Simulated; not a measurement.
A starting guess for Na:

```yaml
crystal:
  lattice:
    - [-2.11500, 2.11500, 2.11500]
    - [2.11500, -2.11500, 2.11500]
    - [2.11500, 2.11500, -2.11500]
  atoms:
    - { symbol: Na, position: [0.00000, 0.00000, 0.00000] }
```

### Question
What pressure does LDA in a plane-wave PAW code find here?

### Answer
-0.9 GPa.

### Question
Cell and atoms are relaxed under the start's symmetry. What changes?

### Answer
The volume shrinks by 11.9 % and the energy changes by -15 meV/atom; space group Im-3m. Structure at the end of this first relaxation, on a coarse k-mesh:
```yaml
crystal:
  lattice:
    - [-2.02778, 2.02778, 2.02778]
    - [2.02778, -2.02778, 2.02778]
    - [2.02778, 2.02778, -2.02778]
  atoms:
    - { symbol: Na, position: [0.00000, 0.00000, 0.00000] }
```

Symmetry was held in the LDA relaxation.

Potentials: the later of the program's two PAW sets.
